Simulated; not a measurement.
Co (hcp, Mg type)

```xyz
2
Lattice="2.4573 0.0000 0.0000 -1.2286 2.1281 0.0000 0.0000 0.0000 3.9686" Properties=species:S:1:pos:R:3 pbc="T T T"
Co     1.2286     0.7094     0.9922
Co     0.0000     1.4187     2.9765
```

The relaxed cell is deformed in two ways at once: its volume V is scaled, and at that volume it is stretched along z (the c axis of the conventional cell) so that c/a changes. Fractional atomic positions are held.

Level of theory: PBEsol (plane waves to 420 eV, PAW, scalar-relativistic). k mesh 22×22×12 (Γ-centred), Fermi-Dirac smearing 0.05 eV. Compression counts positive. With partly filled bands, the response to shear is sensitive to the k mesh, so small differences along c/a are uncertain. Co was relaxed with its symmetry unable to fall. Relaxed Co ends ferromagnetic. The relaxation of Co began in P-3m1 and ended in P6_3/mmc. The magnetic order is the one the run started from; other orders were not tried.

At one point of the scan the stress tensor (GPa) is:

```
    2.5      0.0      0.0
    0.0      2.5      0.0
    0.0      0.0    -15.8
```

Q: Which point is it?
A) V/V₀ = 1.020, (c/a)/(c/a)₀ = 1.060
B) V/V₀ = 1.040, (c/a)/(c/a)₀ = 1.120
C) V/V₀ = 1.040, (c/a)/(c/a)₀ = 1.060
D) V/V₀ = 1.040, (c/a)/(c/a)₀ = 1.000

A: A, V/V₀ = 1.020, (c/a)/(c/a)₀ = 1.060

(A scan under strain: stresses follow from slopes of the energy per volume, elastic moduli from its curvatures.)
